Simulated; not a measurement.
# (001) slab of rocksalt MgSe, 13.6 Å thick as cut, bare faces

The calculation used DFT, PBEsol, PAW, plane waves.

Command:

```sh
dft run in.yaml --threads 4 --pin off --max-ram 42750MiB --runs-dir r --events-out ev --progress --plain --backend cuda --devices 0, --max-vram 37GiB
```

The input less its lattice and atoms:

```yaml
kpoints:
  mp_grid: { grid: [6, 6, 1] }
hamiltonian:
  xc: pbesol
scf:
  occupations: { method: fermi_dirac, width: 0.01 }
relax:
  f_tol: 0.03
  max_steps: 80
  escape_saddle: false
  adjacent_minimum: "off"
output:
  forces: true
  eigenvalues: true
  populations: true
```

Start:

```xyz
12
Lattice="2.7249 2.7249 0.0000 -2.7249 2.7249 0.0000 0.0000 0.0000 26.6244" Properties=species:S:1:pos:R:3 pbc="T T T"
Se   -0.0047    2.7331    6.5068
Se   -0.0036    2.7058   11.9525
Se   -0.0129    2.7344   17.4018
Se    2.7063    2.7264    9.1873
Se   -2.6988    2.7172   14.6736
Se    0.0048    0.0246   20.1273
Mg    2.6865    2.7234    6.4986
Mg   -2.7097    2.7339   11.9432
Mg   -2.6999    2.7350   17.4001
Mg   -0.0117    2.7480    9.2124
Mg    0.0087    2.7047   14.7086
Mg   -0.0039    2.7490   20.1378
```

Steps:

| step | energy less the first (eV) | largest force component (eV/Å) |
| --- | --- | --- |
| start | 0.000 | 0.592 |
| 1 | -0.139 | 0.289 |
| 2 | -0.145 | 0.174 |
| 3 | -0.168 | 0.038 |
| 4 | -0.169 | 0.006 |

A structure on the way, about -0.14 eV from the start:

```
Se Mg
1.0
     2.72487    2.72487    0.00000
    -2.72487    2.72487    0.00000
     0.00000    0.00000   26.62437
Se Mg
6 6
Direct
  0.50230 0.50072 0.23793
  0.49945 0.50151 0.44756
  0.50092 0.50125 0.65314
  0.00043 0.00050 0.34703
  0.99952 0.00195 0.55243
  0.00108 0.00031 0.76198
  0.00100 0.00187 0.24904
  0.00095 0.00192 0.45232
  0.00185 0.00032 0.66057
  0.50087 0.50160 0.33949
  0.49922 0.50160 0.54775
  0.50118 0.50041 0.75089
```

End:

```xyz
12
Lattice="2.7249 2.7249 0.0000 -2.7249 2.7249 0.0000 0.0000 0.0000 26.6244" Properties=species:S:1:pos:R:3 pbc="T T T"
Se   -0.0008    2.7301    6.3993
Se   -0.0014    2.7296   11.9221
Se   -0.0013    2.7300   17.3550
Se   -0.0012    0.0049    9.2699
Se   -0.0013    0.0047   14.7030
Se   -0.0012    0.0054   20.2257
Mg   -0.0015    0.0058    6.6584
Mg   -0.0012    0.0052   11.9976
Mg   -0.0008    0.0052   17.4915
Mg   -0.0016    2.7302    9.1335
Mg   -0.0011    2.7298   14.6274
Mg   -0.0007    2.7302   19.9666
```

The calculation finished and met its thresholds.

Time: 21 s of wall time on one NVIDIA H100 with 4 processor threads, on a host shared with other runs; peak host memory 1.4 GiB.

**Question.** How much energy did the relaxation gain, and which atom moved most?

**Answer.** 0.17 eV in 4 steps, from a start with small random displacements; atom 12 (Mg) moved 0.17 Å, the median atom 0.09 Å (drift of the whole cell removed).
